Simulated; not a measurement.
According to the unnamed program at the PBE level (PAW), BaCd₂Sb₂ in the trigonal phase (P-3m1; Ba on 1a, Cd on 2d, Sb on 2d) relaxes to a = 4.862 Å, c = 8.140 Å. Ba has 6 nearest neighbours from 3.53 Å (octahedral); Cd has 4 nearest neighbours from 2.93 Å (tetrahedral). Its formation energy from the elements is -564 meV/atom, with no fitted shifts.

Electronic character: no gap, with almost no states at the Fermi level (zero-gap or semimetallic). HSE06 on the same cell gives 0.45 eV (a hybrid on a coarse mesh can open a false gap in a semimetal). Gap from PBE with spin–orbit coupling: none (metallic).

The bulk modulus is 35.6 GPa. The highest mode at Γ lies at 128 cm^-1. Bader charges are Ba +1.26, Cd +0.26, Sb -0.89 e.

The first step of the workflow began from a Materials Project structure, measured or hypothetical; the Crystallography Open Database copy checked does not list it. Whether it is the stable phase at ambient conditions was not checked. The cell was relaxed with PBE under the symmetry of its start; of distortions, only those at the zone centre were tested. A small band overlap can be real or an error of a semilocal functional. As this level gives no gap, phonon frequencies hold no LO–TO term and depend on the k-mesh and smearing (Fermi–Dirac, 0.1 eV here). The references are the lowest solids computed at this level, not always the standard phases. Scalar-relativistic: spin–orbit coupling is off unless named, which matters more the heavier the elements.

Potentials: the later of the program's two PAW sets.
